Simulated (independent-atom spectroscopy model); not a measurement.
X-ray reflectivity of Au / GaAs

Calculated: specular X-ray reflectivity by Parratt recursion with Névot-Croce roughness and Henke factors; no beam divergence or background; θ is the grazing angle of incidence, not 2θ. Photon energy 10000 eV; layers from the top.

```
layer  density (g/cm³)  thickness (nm)  roughness of its top (nm)
   Au            16.63            34.8                       0.79
 GaAs             5.32       substrate                       0.43
```

(θ (°), log₁₀ R): (0.070, -0.01), (0.090, -0.02), (0.110, -0.02), (0.130, -0.02), (0.150, -0.03), (0.170, -0.03), (0.190, -0.04), (0.210, -0.04), (0.230, -0.05), (0.250, -0.05), (0.270, -0.06), (0.290, -0.07), (0.310, -0.08), (0.330, -0.09), (0.350, -0.11), (0.370, -0.14), (0.390, -0.20), (0.410, -0.34), (0.430, -0.59), (0.450, -0.87), (0.470, -1.00), (0.490, -1.06), (0.510, -1.53), (0.530, -1.37), (0.550, -1.36), (0.570, -1.85), (0.590, -1.93), (0.610, -1.63), (0.630, -1.80), (0.650, -2.45), (0.670, -2.24), (0.690, -1.94), (0.710, -2.11), (0.730, -2.80), (0.750, -2.70), (0.770, -2.26), (0.790, -2.32), (0.810, -2.86), (0.830, -3.42), (0.850, -2.66), (0.870, -2.53), (0.890, -2.83), (0.910, -3.93), (0.930, -3.27), (0.950, -2.82), (0.970, -2.88), (0.990, -3.42), (1.010, -4.66), (1.030, -3.30), (1.050, -3.07)

The reflectivity stays below one half from 0.41° on. Away from its ends the grid shows 7 minima deeper than 0.02 in log₁₀ R, and log₁₀ R is -3.1 at 1.05°.
